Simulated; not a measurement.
An input:

Input:
```yaml
crystal:
  lattice:
    - [2.4587733067, 0.0, 0.0]
    - [-1.2293866533, 2.1293601457, 0.0]
    - [0.0, 0.0, 7.3155617852]
  atoms:
    - { symbol: C, position: [0.0, 0.0, 0.25] }
    - { symbol: C, position: [0.0, 0.0, 0.75] }
    - { symbol: C, position: [0.3333333333, 0.6666666667, 0.25] }
    - { symbol: C, position: [0.6666666667, 0.3333333333, 0.75] }
kpoints:
  mp_grid: { grid: [19, 19, 6] }
  band_path:
    path:
      - [[0.0, 0.0, 0.0], [0.5, 0.0, 0.0], [0.3333333333, 0.3333333333, 0.0], [0.0, 0.0, 0.0], [0.0, 0.0, 0.5], [0.5, 0.0, 0.5], [0.3333333333, 0.3333333333, 0.5], [0.0, 0.0, 0.5]]  # Γ-M-K-Γ-A-L-H-A
      - [[0.5, 0.0, 0.5], [0.5, 0.0, 0.0]]  # L-M
      - [[0.3333333333, 0.3333333333, 0.5], [0.3333333333, 0.3333333333, 0.0]]  # H-K
    npoints: 12
basis: { xc_grid: 2 }
hamiltonian:
  xc: pbesol
  pseudopotentials: { kind: paw }
scf:
  n_extra_bands: 8
  convergence: { dr2_threshold: 0.0000000001 }
  occupations: { method: gaussian, width: 0.05 }
checkpoint: { write: metal.run }
output:
  forces: true
  stress: true
  eigenvalues: true
  cutoff_correction: 700 eV
  dos:
    e_range: [-15.0, 12.0]
    de: 0.05
    nscf_kmesh: { grid: [29, 29, 9] }
    projected: { site_lists: { cell: [C] } }
```

Task: How many symmetry operations and irreducible k-points will the run report?

Result: 24 operations, 160 of 2166 k-points.

Task: With a cutoff of 420 eV, how many plane waves at Γ?

Result: 727.

It took very roughly 15 core-seconds on shared server cores.

Space group P6_3/mmc (graphite). The PBEsol relaxation kept the symmetry of its start. A crystal of weakly bound layers computed without a dispersion correction: the cell and the soft elastic constants depend strongly on that.

Potentials: the later of the program's two PAW sets.

The program is a plane-wave DFT code.
